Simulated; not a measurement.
WC2 in space group P6_3/mmc (No. 194; W on 2c, C on 4f) at seven volumes, LDA (plane waves, PAW), shape and atoms relaxed at each. One row is withheld.

```tsv
V (Å³/atom)	P (GPa)
12.481	3.32
12.892	?
13.304	0.78
13.715	0.00
14.126	-0.55
14.538	-0.82
14.949	-1.01
```

Fit the shown pressures and predict the withheld one.

Third-order Birch–Murnaghan: P = (3/2)B₀(x^(7/2) − x^(5/2))[1 + (3/4)(B′ − 4)(x − 1)] with x = (V₀/V)^(2/3). Least squares on the six rows gives V₀ = 13.715 Å³/atom, B₀ = 21.00 GPa, B′ = 12.04. At V = 12.892, x = 1.0421 and P = 1.84 GPa. The run itself gave 1.82 GPa.

The start of the workflow was typed in or built on a structure type; neither database checked (COD, Materials Project) lists it. Its standing as an ambient phase is unchecked. The cell was relaxed with LDA under the symmetry of its start. At this level the phase is dynamically unstable (imaginary phonons). No spin polarisation was allowed. Its formation energy is positive at this level, so the cell may be metastable or incomplete. A crystal of weakly bound layers computed without a dispersion correction: the cell and the soft elastic constants depend strongly on that. Scalar-relativistic: spin–orbit coupling is off unless named, which matters more the heavier the elements.

Potentials: the earlier of the program's two PAW sets. The files were generated under PBE; for other functionals the program regenerates the frozen cores, and for LDA and PBEsol the local potential too.
